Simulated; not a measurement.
C2N as a free-standing sheet: computed properties

C₂N:
```yaml
crystal:
  lattice:
    - [8.32089, 0.00000, 0.00000]
    - [-4.16044, 7.20610, 0.00000]
    - [0.00000, 0.00000, 26.00000]
  atoms:
    - { symbol: C, position: [0.50657, 0.66502, 0.50000] }
    - { symbol: C, position: [0.50657, 0.84156, 0.50000] }
    - { symbol: C, position: [0.33498, 0.84156, 0.50000] }
    - { symbol: C, position: [0.15844, 0.66502, 0.50000] }
    - { symbol: C, position: [0.15844, 0.49343, 0.50000] }
    - { symbol: C, position: [0.33498, 0.49343, 0.50000] }
    - { symbol: C, position: [0.84156, 0.33498, 0.50000] }
    - { symbol: C, position: [0.84156, 0.50657, 0.50000] }
    - { symbol: C, position: [0.66502, 0.50657, 0.50000] }
    - { symbol: C, position: [0.49343, 0.33498, 0.50000] }
    - { symbol: C, position: [0.49343, 0.15844, 0.50000] }
    - { symbol: C, position: [0.66502, 0.15844, 0.50000] }
    - { symbol: N, position: [0.33099, 0.00000, 0.50000] }
    - { symbol: N, position: [0.33099, 0.33099, 0.50000] }
    - { symbol: N, position: [0.00000, 0.33099, 0.50000] }
    - { symbol: N, position: [0.66901, 0.00000, 0.50000] }
    - { symbol: N, position: [0.66901, 0.66901, 0.50000] }
    - { symbol: N, position: [0.00000, 0.66901, 0.50000] }
```
The layer is periodic in x and y and isolated along z.

Method: plane-wave PAW PBE. Lattice and atoms are relaxed at this level; other levels are named.

### Structure

```yaml
In-plane lattice: a = 8.321 Å
distance_between_the_outermost_nuclei: 0.00 Å
```

### Electronic structure

```yaml
band_gap: 1.71 eV (direct)
valence_band_maximum: at Γ
conduction_band_minimum: at Γ
Ionisation potential (Kohn–Sham): 6.10 eV
Electron affinity (Kohn–Sham): 4.39 eV
Electron effective mass, in the valley at Γ: 0.37 mₑ
```

Space group P6/mmm (holey C2N-type). The layer was typed in or built on a layer type; whether it exists free-standing was not checked. It is flat by the symmetry kept. The PBE relaxation kept the symmetry of its start; whether a distortion lowers the energy is not shown.

Potentials: the later of the program's two PAW sets.
